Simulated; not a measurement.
CaTiO3:
```
CELL_PARAMETERS angstrom
      2.69975     1.55870     4.44273
     -2.69975     1.55870     4.44273
      0.00000    -3.11740     4.44273
ATOMIC_POSITIONS crystal
  Ca 0.27614 0.27614 0.27614
  Ca 0.77614 0.77614 0.77614
  Ti 0.01619 0.01619 0.01619
  Ti 0.51619 0.51619 0.51619
  O  0.74850 0.18288 0.32659
  O  0.32659 0.74850 0.18288
  O  0.18288 0.32659 0.74850
  O  0.82659 0.68288 0.24850
  O  0.24850 0.82659 0.68288
  O  0.68288 0.24850 0.82659
```

Relaxed with PBEsol. Independent-particle spectrum: no excitons, no local fields, no scissors shift; 0.1 eV broadening; ε₁ of the summed bands alone.

**Question.** Tabulate the dielectric function from plane-wave PAW PBEsol.

**Answer.** 

```
E (eV)  ε₁ xx  ε₂ xx  ε₁ zz  ε₂ zz
------  -----  -----  -----  -----
0.0      5.92   0.00   5.47   0.00
0.5      5.97   0.00   5.50   0.00
1.0      6.11   0.00   5.63   0.00
1.5      6.37   0.00   5.85   0.00
2.0      6.82   0.00   6.25   0.00
2.5      7.64   0.00   6.96   0.00
3.0      9.92   0.21   8.94   0.20
3.5     10.04   6.03   9.01   5.39
4.0      8.38   7.16   6.99   6.30
4.5      5.97  10.19   5.70   7.93
5.0      0.10   6.54   1.25   5.57
5.5      1.93   3.16   2.34   2.78
6.0      2.80   4.48   3.47   4.41
6.5      2.83   4.20   3.13   3.60
7.0      3.25   4.86   3.76   4.52
7.5      2.50   4.44   3.00   5.04
8.0      2.29   5.78   1.57   5.88
8.5     -0.02   5.73   0.02   5.56
9.0     -0.56   4.87  -0.55   4.48
9.5     -1.28   3.73  -1.04   3.65
10.0    -0.85   2.85  -0.86   2.94
10.5    -0.61   2.82  -1.03   2.54
11.0    -0.84   2.32  -0.90   1.90
11.5    -1.00   1.93  -0.99   1.40
12.0    -0.91   1.39  -0.52   0.77
```

**Question.** From ε at 4.9 eV (xx: 0.11 + 7.43i), find n, k, the normal reflectivity and the absorption coefficient.

**Answer.** n = 1.94, k = 1.913, R = 37 %, α = 2kE/ħc = 950000 cm⁻¹.

With all bands, ε∞ without local fields is 6.21 (xx = yy), 5.75 (zz). DFPT, with local fields, gives 5.92 (xx = yy), 5.48 (zz).

Space group R3c. The start of the workflow was typed in or built on a structure type; neither database checked (COD, Materials Project) lists it. COD files the formula under space group No. 11, 62, 65, 140, 221. Its standing as an ambient phase is unchecked. The PBEsol relaxation kept the symmetry of its start; its stability against distortions is not shown here. The workflow began spin-polarised and lost its moments.

Potentials: the earlier of the program's two PAW sets. The files were generated under PBE; for other functionals the program regenerates the frozen cores, and for LDA and PBEsol the local potential too.
